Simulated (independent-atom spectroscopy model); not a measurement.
# X-ray reflectivity of SiC / WO₃ / Cr / In₂O₃ / Si

Simulated: specular X-ray reflectivity by Parratt recursion with Névot-Croce roughness and Henke factors; no beam divergence or background; θ is the grazing angle of incidence, not 2θ. Photon energy 8047.8 eV; layers from the top.

```tsv
layer	density (g/cm³)	thickness (nm)	roughness of its top (nm)
SiC	2.85	2.59	0.68
WO₃	6.67	12.1	0.32
Cr	6.46	13.1	0.57
In₂O₃	7.07	15.9	0.5
Si	2.33	substrate	0.53
```

(θ (°), log₁₀ R): (0.070, -0.01), (0.090, -0.01), (0.110, -0.01), (0.130, -0.02), (0.150, -0.02), (0.170, -0.02), (0.190, -0.03), (0.210, -0.03), (0.230, -0.04), (0.250, -0.05), (0.270, -0.06), (0.290, -0.08), (0.310, -0.11), (0.330, -0.19), (0.350, -0.43), (0.370, -1.04), (0.390, -1.09), (0.410, -1.77), (0.430, -1.25), (0.450, -1.41), (0.470, -1.93), (0.490, -1.62), (0.510, -1.58), (0.530, -2.07), (0.550, -3.18), (0.570, -2.22), (0.590, -2.11), (0.610, -2.56), (0.630, -5.32), (0.650, -2.75), (0.670, -2.52), (0.690, -2.82), (0.710, -4.27), (0.730, -3.25), (0.750, -2.76), (0.770, -2.74), (0.790, -3.04), (0.810, -3.68), (0.830, -3.81), (0.850, -3.43), (0.870, -3.33), (0.890, -3.39), (0.910, -3.56), (0.930, -3.86), (0.950, -4.06), (0.970, -3.79), (0.990, -3.60), (1.010, -3.66), (1.030, -3.96), (1.050, -4.02), (1.070, -3.68), (1.090, -3.55), (1.110, -3.74), (1.130, -4.52), (1.150, -4.67), (1.170, -3.78), (1.190, -3.57), (1.210, -3.71), (1.230, -4.36), (1.250, -4.93)

The reflectivity stays below one half from 0.35° on. Away from its ends the grid shows 9 minima deeper than 0.02 in log₁₀ R, and log₁₀ R is -4.9 at 1.25°.
